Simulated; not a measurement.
The relaxed structure here is a generated cell of Zr2Si: the first start was made by placing the elements on the sites of a structure type, and the end was not matched to a known phase here, so it may be hypothetical.

A relaxed structure of Zr2Si. All values below come from r2SCAN (plane waves to 500 eV, PAW, scalar-relativistic).

```
CELL_PARAMETERS angstrom
      3.70264     0.00000     0.00000
     -1.85132     3.20658     0.00000
      0.00000     0.00000    11.02008
ATOMIC_POSITIONS crystal
  Zr 0.66667 0.33333 0.52694
  Zr 0.33333 0.66667 0.02694
  Zr 0.00000 0.00000 0.30594
  Zr 0.00000 0.00000 0.80594
  Si 0.66667 0.33333 0.16712
  Si 0.33333 0.66667 0.66712
```

**Question.** Find the space group and the Wyckoff positions (tolerance 0.01 Å).

**Answer.** Space group P6₃mc (No. 186); a = b = 3.7026 Å, c = 11.0201 Å, α = β = 90.00°, γ = 120.00°

| atom | site | symmetry | x | y | z |
|---|---|---|---|---|---|
| Zr | 2b | 3m. | 0.3333 | 0.6667 | 0.0269 |
| Zr | 2a | 3m. | 0.0000 | 0.0000 | 0.3059 |
| Si | 2b | 3m. | 0.6667 | 0.3333 | 0.1671 |

**Question.** Give the shortest distances between elements (the closest pairs, up to four, under 3.6 Å).

**Answer.** Si–Zr 2.63 Å; Zr–Zr 3.24 Å.

- Volume per atom: 21.81 Å³
- Density: 5.34 g/cm³
- Band gap: zero (metallic)
- Density of states at the Fermi level: about 0.60 states/eV/atom (0.05 eV Fermi–Dirac broadening, 14×14×5 k-mesh)

No spin polarisation in the result.

The run could not lose the symmetry of its start: the end is stationary, and may be a saddle point rather than a minimum.
